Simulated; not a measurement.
Ti2AlC in space group P6_3/mmc (No. 194; Ti on 4f, Al on 2d, C on 2a) at seven volumes, the unnamed program at the PBEsol level (PAW), shape and atoms relaxed at each. One row is withheld.

```json
[
 {"V (Å³/atom)": "12.388", "P (GPa)": "16.78"},
 {"V (Å³/atom)": "12.796", "P (GPa)": "10.29"},
 {"V (Å³/atom)": "13.205", "P (GPa)": "4.74"},
 {"V (Å³/atom)": "13.613", "P (GPa)": "0.00"},
 {"V (Å³/atom)": "14.022", "P (GPa)": "-4.05"},
 {"V (Å³/atom)": "14.430", "P (GPa)": "?"},
 {"V (Å³/atom)": "14.838", "P (GPa)": "-10.40"}
]
```

Task: Fit the shown pressures and predict the withheld one.

Result: Third-order Birch–Murnaghan: P = (3/2)B₀(x^(7/2) − x^(5/2))[1 + (3/4)(B′ − 4)(x − 1)] with x = (V₀/V)^(2/3). Least squares on the six rows gives V₀ = 13.614 Å³/atom, B₀ = 145.3 GPa, B′ = 4.29. At V = 14.430, x = 0.9619 and P = -7.47 GPa. The run itself gave -7.48 GPa.

The workflow started from a Materials Project entry (that database holds measured and hypothetical structures alike); the Crystallography Open Database copy checked does not list it. Whether it is the stable phase at ambient conditions was not checked. Symmetry was held in the PBEsol relaxation; whether a distortion lowers the energy is not shown. No spin polarisation was allowed.

Potentials: the earlier of the program's two PAW sets. The files were generated under PBE; for other functionals the program regenerates the frozen cores, and for LDA and PBEsol the local potential too.
